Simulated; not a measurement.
# CmTe2 in the fluorite structure

The computed numbers are results of PBE, scalar-relativistic (collinear spin) in a plane-wave PAW code at 420 eV, 8×8×8 k-mesh, Gaussian smearing of 0.05 eV. The datasets are the program's generated set soft_2.

```cif
data_structure
_symmetry_space_group_name_H-M 'Fm-3m'
_symmetry_Int_Tables_number 225
_cell_length_a 7.4630
_cell_length_b 7.4630
_cell_length_c 7.4630
_cell_angle_alpha 90.000
_cell_angle_beta 90.000
_cell_angle_gamma 90.000
_cell_volume 415.66
loop_
_atom_site_label
_atom_site_type_symbol
_atom_site_symmetry_multiplicity
_atom_site_Wyckoff_symbol
_atom_site_fract_x
_atom_site_fract_y
_atom_site_fract_z
_atom_site_occupancy
Cm1 Cm 4 a 0.00000 0.00000 0.00000 1
Te1 Te 8 c 0.25000 0.75000 0.75000 1
```

The cell came from substitution into a structure type; whether the compound takes it is for experiment to say.

Magnetic state: ferromagnetic, site spin moments Cm 6.65; Te -0.20 μB.

**Question.** Which orbitals carry the states at the Fermi level, and how many states are there?

**Answer.** Within 0.1 eV of it: Te 5p 70 %, Cm 5f 16 %, Cm 6d 12 % (shares among the projected shells). The Fermi level sits on a steep edge: the density of states is 3.5, 2.4 and 1.7 states/eV per cell at −0.1, 0 and +0.1 eV.

Density of states (tetrahedra, averaged over 0.4 eV; states/eV per cell of 3 atoms; energy in eV from the Fermi level):

| E (eV) | DOS |
| --- | --- |
| -4.45 | 0.2 |
| -4.05 | 1.1 |
| -3.65 | 1.1 |
| -3.25 | 3.9 |
| -2.85 | 9.3 |
| -2.45 | 13.8 |
| -2.05 | 2.7 |
| -1.65 | 1.6 |
| -1.25 | 2.6 |
| -0.85 | 2.6 |
| -0.45 | 3.6 |
| -0.05 | 3.2 |
| 0.35 | 1.0 |
| 0.75 | 0.3 |
| 1.15 | 11.6 |
| 1.55 | 5.8 |
| 1.95 | 1.7 |
| 2.35 | 2.8 |
| 2.75 | 2.4 |
| 3.15 | 1.9 |
| 3.55 | 2.5 |
| 3.95 | 1.9 |
| 4.35 | 2.5 |
| 4.75 | 2.7 |
| 5.15 | 3.9 |
| 5.55 | 3.9 |
| 5.95 | 2.3 |

Without a U the 5f levels of Cm lie too near the Fermi level, so their share of the states there, and what hangs on it, is overstated. These numbers lack spin–orbit coupling. The run wasn't fully tested for a lower electronic state. Site moments are of spin, integrated over atomic spheres.

Cost: the run behind this (3 atoms in its input, 3 SCF iterations) needed 39 s (wall time) on 2 threads (processor not recorded). The program was a development build.
